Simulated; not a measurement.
CuI (wurtzite, P6_3mc) at seven volumes, HSE06 in a plane-wave PAW code, shape and atoms relaxed at each. One row is withheld.

| V (Å³/atom) | P (GPa) | gap on the k-mesh (eV) |
|---|---|---|
| 25.756 | ? | ? |
| 26.606 | 2.65 | 2.77 |
| 27.455 | 1.20 | 2.70 |
| 28.304 | 0.00 | 2.64 |
| 29.153 | -1.00 | 2.58 |
| 30.002 | -1.83 | 2.53 |
| 30.851 | -2.51 | 2.49 |

Task: Fit the shown pressures and predict the withheld one.

Result: P = (3/2)B₀(x^(7/2) − x^(5/2))[1 + (3/4)(B′ − 4)(x − 1)] with x = (V₀/V)^(2/3). Least squares on the six rows gives V₀ = 28.302 Å³/atom, B₀ = 36.5 GPa, B′ = 5.22. At V = 25.756, x = 1.0649 and P = 4.40 GPa. The run itself gave 4.39 GPa.

Task: Do the same for the gap.

Result: A parabola in y = ln(V/V₀) gives E_g = 2.64 + (-2.0)y + (3)y² eV; at y = -0.0943 that is 2.85 eV. The run gave 2.84 eV.

The cell is a constructed one: a structure type filled with these elements; the Crystallography Open Database files this formula in space group No. 186, but the cells were not matched. It is not the phase usual at ambient conditions (space group No. 216). The cell was relaxed with HSE06 under the symmetry of its start; whether a distortion lowers the energy is not shown. No spin polarisation was allowed. Spin–orbit coupling is left out wherever it is not named.

Potentials: the later of the program's two PAW sets.
